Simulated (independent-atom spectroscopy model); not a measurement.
**X-ray reflectivity of SiC / Pt / C / Si**

Simulated: specular X-ray reflectivity by Parratt recursion with Névot-Croce roughness and Henke factors; no beam divergence or background; θ is the grazing angle of incidence, not 2θ. Photon energy 8047.8 eV; layers from the top.

```tsv
layer	density (g/cm³)	thickness (nm)	roughness of its top (nm)
SiC	2.74	2.93	0.54
Pt	18.51	4.28	0.19
C	2.07	29.3	0.41
Si	2.33	substrate	0.21
```

(θ (°), log₁₀ R): (0.080, -0.01), (0.110, -0.01), (0.140, -0.02), (0.170, -0.02), (0.200, -0.03), (0.230, -0.05), (0.260, -0.07), (0.290, -0.10), (0.320, -0.12), (0.350, -0.15), (0.380, -0.19), (0.410, -0.23), (0.440, -0.27), (0.470, -0.33), (0.500, -0.40), (0.530, -0.47), (0.560, -0.54), (0.590, -0.63), (0.620, -0.73), (0.650, -0.83), (0.680, -0.92), (0.710, -1.02), (0.740, -1.13), (0.770, -1.25), (0.800, -1.37), (0.830, -1.47), (0.860, -1.59), (0.890, -1.73), (0.920, -1.87), (0.950, -2.00), (0.980, -2.14), (1.010, -2.32), (1.040, -2.54), (1.070, -2.76), (1.100, -3.01), (1.130, -3.37), (1.160, -3.93), (1.190, -4.07), (1.220, -3.71), (1.250, -3.46), (1.280, -3.22), (1.310, -3.02), (1.340, -2.90), (1.370, -2.84), (1.400, -2.79), (1.430, -2.73), (1.460, -2.69), (1.490, -2.69), (1.520, -2.71), (1.550, -2.72)

The reflectivity stays below one half from 0.47° on. Away from its ends the grid shows 1 minimum deeper than 0.02 in log₁₀ R, and log₁₀ R is -2.7 at 1.55°.
